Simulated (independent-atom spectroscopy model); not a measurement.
Calculated by the mixture rule from the Elam, Ravel and Sieber tables (narrow beam). Densities come from database cells, mostly DFT-relaxed, and some compounds are hypothetical. Photon energy 17.48 keV.

**Question.** Order these materials by narrow-beam half-value layer (mm), smallest first.
A. K₂CoI₄ (3.669 g/cm³)
B. Tb₂Ge₅Ir₃ (11.348 g/cm³)
C. EuBi₂ (9.807 g/cm³)
D. TbMg₂ (4.376 g/cm³)
E. Er₂MgNi₂ (8.195 g/cm³)
F. NaLuCl₄ (3.532 g/cm³)

**Answer.** C (0.00653), B (0.00750), E (0.0133), D (0.0310), F (0.0409), A (0.0549).
